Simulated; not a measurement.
The relaxed structure here is a generated cell of GaSb: the first start was made by placing the elements on the sites of a structure type, and the end was not matched to a known phase here, so it may be hypothetical. Known forms of GaSb include space group No. 216.

The end point of a relaxation of GaSb. Space group Fm-3m (No. 225), rock salt type. The numbers are results of PBEsol (plane waves to 420 eV, PAW, scalar-relativistic), not measurements.

Space group Fm-3m (No. 225); a = b = c = 5.6973 Å, α = β = γ = 90.00°

```
atom  site  symmetry       x       y       z
----  ----  --------  ------  ------  ------
Ga      4a      m-3m  0.0000  0.0000  0.0000
Sb      4b      m-3m  0.5000  0.5000  0.5000
```
(The calculation used a cell of 2 atoms; values per cell refer to that cell.)

| Property | Result |
|---|---|
| Volume per atom | 23.12 Å³ |
| Density | 6.88 g/cm³ |
| Band gap | zero (metallic) |
| Density of states at the Fermi level | about 0.55 states/eV/atom (0.05 eV Fermi–Dirac broadening, 14×14×14 k-mesh) |
| Shortest distances | Ga–Sb 2.85 Å |
| k-mesh | 14×14×14 |

Band energies at high-symmetry points (eV from the Fermi level; labels of this space group; no spin-orbit coupling), from −5 eV up to 2.5 eV:

| point | energies |
|---|---|
| Γ | 0.15 0.16 0.16 0.16 |
| X | -3.91 -2.49 -2.49 |
| U | -4.76 -1.82 -0.71 |
| K | -4.76 -1.82 -0.71 |
| L | 0.49 0.49 2.19 2.19 |
| W | -4.25 -4.25 2.27 |

No spin polarisation in the result.

The run could not lose the symmetry of its start, so the end can be a saddle point.
